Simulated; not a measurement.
Input:

Te₂Mo:
```
Te2Mo
1.0
    3.49662     0.00000     0.00000
   -1.74831     3.02816     0.00000
    0.00000     0.00000    13.70009
Te Mo
4 2
Direct
  0.33333   0.66667   0.11735
  0.66667   0.33333   0.88265
  0.66667   0.33333   0.61735
  0.33333   0.66667   0.38265
  0.33333   0.66667   0.75000
  0.66667   0.33333   0.25000
```

This is the PBE+D3(BJ)-relaxed structure.

**Question.** All from PBE+D3(BJ) in a plane-wave PAW code, unless another level is named. Predict the Bader charges.

**Answer.** Te -0.29, Mo +0.58 e.

Space group P6_3/mmc. Symmetry was held in the PBE+D3(BJ) relaxation; of distortions, only those at the zone centre were tested. No spin polarisation was allowed. Spin–orbit coupling is left out wherever it is not named.

Potentials: the later of the program's two PAW sets.
